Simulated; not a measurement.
A comparison from first-principles data. When a metal or semiconductor film converts to its oxide, the product takes more or less room than the layer it consumed. Under 1 the scale is porous; far over 2 it tends to buckle or spall.

The yardstick is sapphire. A film 10 nm thick converts fully, free to grow only along its normal.

Computed with a plane-wave PAW program. volume per atom: r²SCAN, relaxed cell; the element's atomic volume: r²SCAN, the element in its room-temperature structure; ΔH_f: r²SCAN, 0 K, against the elements in the same set-up, no fitted corrections.

Started from generated or typed cells, with no claim that the phase is known: Ga2O3 (bixbyite). Runs started from generated or typed cells of the structure named: sapphire; La2O3; ZrO2; monoclinic HfO2. Over 15 meV/atom above the lowest phase of their formula at hand: Ga2O3 (bixbyite) (34 meV/atom, r²SCAN), ZrO2 (27 meV/atom, r²SCAN). Known as high-temperature phases, here as static cells: ZrO2. Spin–orbit coupling is left out unless named. ΔH_f counts from the lowest computed solid of each element, oxygen or nitrogen as a molecular crystal: Al (Fm-3m), Ga (Cmce), Hf (P6_3/mmc), La (P6_3/mmc), O (C2/m, antiferromagnetic), Pb (Fm-3m), Si (Fd-3m), Zr (P6_3/mmc).

| crystal | V (Å³/atom) | atoms per host atom | V of the element (Å³/atom) | ΔH_f (eV/atom) |
|---|---|---|---|---|
| α-quartz SiO2 | 12.62 | 3.000 | 20.17 | −2.994 |
| sapphire (α-Al2O3), reference | 8.50 | 2.500 | 15.90 | −3.285 |
| PbO2 (rutile) | 14.10 | 3.000 | 31.17 | −0.936 |
| La2O3 (P-3m1) | 16.43 | 2.500 | 37.24 | −3.658 |
| Ga2O3 (bixbyite) | 9.94 | 2.500 | 19.21 | −2.029 |
| ZrO2 (P4₂/nmc) | 11.30 | 3.000 | 23.51 | −3.692 |
| monoclinic HfO2 | 11.54 | 3.000 | 22.35 | −3.775 |

Working rules: volume per host atom = V × atoms per host atom; ratio = product volume per host atom/element's volume; thickness = start × ratio.

Compute product volume per host atom, Pilling–Bedworth ratio and final thickness for monoclinic HfO2, showing the steps.


product volume per host atom: 11.54 × 3.000 = 34.620 Å³; Pilling–Bedworth ratio: 34.620/22.35 = 1.549; final thickness: 10 × 1.549 = 15.5 nm.

Put the candidates in order of Pilling–Bedworth ratio, lowest first.

The same steps for every row:

| crystal | product volume per host atom (Å³) | Pilling–Bedworth ratio | final thickness (nm) |
|---|---|---|---|
| α-quartz SiO2 | 37.860 | 1.877 | 18.8 |
| sapphire (α-Al2O3), reference | 21.250 | 1.336 | 13.4 |
| PbO2 (rutile) | 42.300 | 1.357 | 13.6 |
| La2O3 (P-3m1) | 41.075 | 1.103 | 11.0 |
| Ga2O3 (bixbyite) | 24.850 | 1.294 | 12.9 |
| ZrO2 (P4₂/nmc) | 33.900 | 1.442 | 14.4 |
| monoclinic HfO2 | 34.620 | 1.549 | 15.5 |

By Pilling–Bedworth ratio (lowest first): La2O3 (1.103 ± 0.037), Ga2O3 (bixbyite) (1.294 ± 0.043) ≈ sapphire (1.336 ± 0.044) ≈ PbO2 (1.357 ± 0.045), ZrO2 (1.442 ± 0.048), monoclinic HfO2 (1.549 ± 0.051), α-quartz SiO2 (1.877 ± 0.062). The ± follows from allowances picked for this note (volume per atom 1 %, element's atomic volume 1 %, 3 % for the model), carried to first order and added in quadrature; ≈ joins neighbours closer than their two ± added in quadrature.

How does Pilling–Bedworth ratio vary with the element's atomic volume across these crystals?

The usual expectation is that Pilling–Bedworth ratio falls with the element's atomic volume (large electropositive atoms shrink sharply as ions, which leaves room for the anions). These rows show no such trend (rank correlation −0.14 over 7 rows); without Ga2O3 (bixbyite) it is −0.43.

Under 1: none. From 1 to 2: α-quartz SiO2, sapphire, PbO2, La2O3, Ga2O3 (bixbyite), ZrO2, monoclinic HfO2. Over 2: none.

Grown layers are often amorphous and less dense than these crystals (thermal SiO2 exceeds the quartz figure). Phases over 50 meV/atom above the lowest one at hand were not drawn (by r²SCAN where it compared them, else by the largest value; a layered or molecular lowest phase counts only with a dispersion term); other phases could lie lower still. The rows are a sample and no shortlist: familiar crystals first, some related and some not, whatever their agreement with measurement; tables with many equal figures were not kept. Limits of the draw: ΔH_f under −0.1 eV/atom, no layered crystals; for ΔH_f, runs without a dispersion term, no Mn, and elements whose lowest cell is their usual one. As a rule kept out of such tables: 4f compounds, open-shell compounds run without a Hubbard term, cells found unstable in the tests at hand, cells close to a higher symmetry, and runs set to a pressure or over 12 % in volume from the crystal's fullest run.
